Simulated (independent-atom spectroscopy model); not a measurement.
Simulated without chemical shifts from Dirac-Slater cross sections, dipole angular factors and TPP-2M paths; analyser transmission is flat. The TPP-2M gap parameter is set to 0, which shortens the paths if the solid is an insulator. Listed are full shells bound by more than 14 eV, with kinetic energy above 150 eV and area above 1 % of the strongest (a doublet is listed only if both partners pass the cuts on binding and kinetic energy, and then whole if its stronger partner passes 1 %); Auger lines and the 2s levels of N, O and F are left out, and shallow levels are bands in real solids. Conditions: photon energy 1253.6 eV, 60° between source and analyser; density 2.188 g/cm³.

Question: Every element of the compound shows at least one peak. Which elements are present, and in what ratio?

```csv
binding energy (eV),relative intensity
18.0,12.3
25.4,18.2
44.3,11.4
200.0,100.0
202.0,51.1
270.0,95.5
346.2,96.4
349.7,49.3
438.4,62.0
```

In this model the signal per atom, relative to the largest, is 0.518 for the peak at 200.0, 1.00 for the peak at 346.2.

Answer: CaCl₂. Assignments: 18.0 Cl 3s, 25.4 Ca 3p, 44.3 Ca 3s, 200.0 Cl 2p3/2, 202.0 Cl 2p1/2, 270.0 Cl 2s, 346.2 Ca 2p3/2, 349.7 Ca 2p1/2, 438.4 Ca 2s. Intensity over signal per atom gives Cl 100.0/0.518 ≈ 190, Ca 96.4/1.00 ≈ 96, in the ratio 2 : 1.
